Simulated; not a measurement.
Al4C3:
```
CELL_PARAMETERS angstrom
      1.66905     0.96363     8.32645
     -1.66905     0.96363     8.32645
      0.00000    -1.92726     8.32645
ATOMIC_POSITIONS crystal
  Al 0.87007 0.87007 0.87007
  Al 0.12993 0.12993 0.12993
  Al 0.70652 0.70652 0.70652
  Al 0.29348 0.29348 0.29348
  C  0.78334 0.78334 0.78334
  C  0.21666 0.21666 0.21666
  C  0.00000 0.00000 0.00000
```

x, y and z are the axes in which the lattice vectors are written.

Q: Give the high-frequency dielectric tensor and the Born effective charge tensors of the independent atoms from DFPT, PBEsol in a plane-wave PAW code.

A: 
ε∞:
```
7.64  0.00  0.00
0.00  7.64  0.00
0.00  0.00  9.02
```
Z* of atom 1 (Al), rows: field, columns: displacement, in e:
```
2.28  0.00  0.00
0.00  2.28  0.00
0.00  0.00  2.52
```
Z* of atom 3 (Al), rows: field, columns: displacement, in e:
```
2.54  0.00  0.00
0.00  2.54  0.00
0.00  0.00  2.82
```
Z* of atom 5 (C), rows: field, columns: displacement, in e:
```
-2.84   0.00   0.00
 0.00  -2.84   0.00
 0.00   0.00  -3.69
```
Z* of atom 7 (C), rows: field, columns: displacement, in e:
```
-3.95   0.00   0.00
 0.00  -3.95   0.00
 0.00   0.00  -3.29
```

Space group R-3m. The first step of the workflow began from a Materials Project structure, measured or hypothetical; the Crystallography Open Database files this formula in space group No. 166, but the cells were not matched. Its standing as an ambient phase is unchecked. The PBEsol relaxation kept the symmetry of its start; its stability against distortions is not shown here.

Potentials: the later of the program's two PAW sets.
